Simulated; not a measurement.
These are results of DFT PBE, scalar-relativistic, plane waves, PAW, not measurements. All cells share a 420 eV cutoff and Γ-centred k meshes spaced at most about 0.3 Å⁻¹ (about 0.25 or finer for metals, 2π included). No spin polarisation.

Each guess is relaxed in cell and atoms at zero pressure, on a coarse mesh first where it starts far from rest and then on a converged one. The steps can't lower the symmetry of the start, but it can rise. Energies are static (0 K, no zero-point motion).

Two unrelaxed guesses for ZrBr₂Cl:

A.

```cif
data_structure
_symmetry_space_group_name_H-M 'P6/mmm'
_symmetry_Int_Tables_number 191
_cell_length_a 3.9772
_cell_length_b 3.9772
_cell_length_c 9.2503
_cell_angle_alpha 90.000
_cell_angle_beta 90.000
_cell_angle_gamma 120.000
_cell_volume 126.72
loop_
_atom_site_label
_atom_site_type_symbol
_atom_site_symmetry_multiplicity
_atom_site_Wyckoff_symbol
_atom_site_fract_x
_atom_site_fract_y
_atom_site_fract_z
_atom_site_occupancy
Zr1 Zr 1 a 0.00000 0.00000 0.00000 1
Br1 Br 2 e 0.00000 0.00000 0.71500 1
Cl1 Cl 1 b 0.00000 0.00000 0.50000 1
```

B.

```cif
data_structure
_symmetry_space_group_name_H-M 'P4mm'
_symmetry_Int_Tables_number 99
_cell_length_a 6.2155
_cell_length_b 6.2155
_cell_length_c 5.9858
_cell_angle_alpha 90.000
_cell_angle_beta 90.000
_cell_angle_gamma 90.000
_cell_volume 231.24
loop_
_atom_site_label
_atom_site_type_symbol
_atom_site_symmetry_multiplicity
_atom_site_Wyckoff_symbol
_atom_site_fract_x
_atom_site_fract_y
_atom_site_fract_z
_atom_site_occupancy
Zr1 Zr 2 c 0.00000 0.50000 0.99923 1
Br1 Br 2 c 0.00000 0.50000 0.50878 1
Br2 Br 1 b 0.50000 0.50000 0.98492 1
Br3 Br 1 a 0.00000 0.00000 0.00332 1
Cl1 Cl 1 b 0.50000 0.50000 0.44148 1
Cl2 Cl 1 a 0.00000 0.00000 0.55426 1
```

Problem. Do they relax into the same structure? If not, which is lower?

Solution. No. B ends lower, by 0.62 eV/atom. A: P6/mmm at 31.7 Å³/atom → P6/mmm at 35.7 Å³/atom; B: P4mm at 28.9 Å³/atom → P4mm at 28.1 Å³/atom. Counting Br or Cl atoms around Zr (for each partner element, those within 1.25 times its shortest distance or 1.15 times the sum of covalent radii, where it is the nearest in units of that sum or under 1.3; a plus sign parts groups by distance over the sum of covalent radii), the end of A has Zr 2 and the end of B has Zr 5+4. End of A. Conventional cell: a = 3.628 Å, c = 12.532 Å. End of B. Conventional cell: a = 3.659 Å, c = 8.398 Å. Zr is surrounded by 5 Br at 2.74–2.82 Å and 4 Cl at 3.18 Å; Br on its first site has 1 Zr at 2.74 Å and 4 Br at 3.06 Å; Cl has 1 Br at 2.95 Å, 4 Zr at 3.18 Å and 4 Cl at 3.66 Å; 1 more site not described.

Ends held by symmetry can be saddle points. Weakly bound directions are ill-defined at this level, which has no dispersion term (P4mm, P6/mmm), and this can change margins and order among such cells. In P4mm, P6/mmm an odd number of electrons in the primitive cell allows no gap without spin; a larger cell or a magnetic state could open one. A magnetic state wasn't ruled out in cells without spin, among them P4mm, P6/mmm.
